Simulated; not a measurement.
Bi$_{2}$Se$_{3}$ (Bi2Te3 type, space group R-3m)

```
Bi2Se3
1.0
    2.04075     1.17823     9.22135
   -2.04075     1.17823     9.22135
    0.00000    -2.35646     9.22135
Bi Se
2 3
Direct
  0.40186   0.40186   0.40186
  0.59814   0.59814   0.59814
  0.00000   0.00000   0.00000
  0.20781   0.20781   0.20781
  0.79219   0.79219   0.79219
```

In each cell atom 1 (Bi, nearest neighbour Se at 2.835 Å; its periodic images, 4.08 Å or more away, move with it) moves by s·(0.707, 0.707, 0.000) (along Cartesian [110]), the rest being held.

These are PBEsol-D3(BJ) (plane waves to 420 eV, PAW, scalar-relativistic) values and carry that method's errors. k mesh 8×8×8 (Γ-centred), Fermi-Dirac smearing 0.05 eV. E stands for the smeared free energy. With partly filled bands, energies and forces of such displacements shift with the k mesh and the smearing. At this level undisplaced Bi2Se3 has a gap of only about 0.03 eV, less than the smearing width; measurements give a larger one. Bi2Se3 was relaxed with its symmetry unable to fall. Spin-orbit coupling is left out, though Bi is heavy. The PAW data are the program's earlier set. The zero of ΔE is the undisplaced structure. The last digit holds for this mesh only.

```
s (Å)   ΔE (meV/cell)
------  -------------
-0.280          147.1
-0.224           91.5
-0.168           50.1
-0.112           21.8
-0.056            5.3
0.000             0.0
0.056             5.2
0.112            20.6
0.168        withheld
0.224            82.2
0.280           129.0
```

Task: Fit a polynomial form (powers 2, 3, 4) to the given rows and predict ΔE at s = 0.168.

Result: Least squares on the 10 given rows: ΔE = (1677)·s² + (-412.5)·s³ + (1076)·s⁴, in meV/cell with s in Å; root-mean-square residual 0.03 meV/cell. At 0.168 the fit gives 46.2 meV/cell; the calculation gives 46.2 meV/cell, the same to the digits shown. The quadratic term alone would give 47.3 meV/cell.

(For displaced atoms, the force is minus the slope of the energy, and its curvature is a force constant, which sets phonon frequencies.)
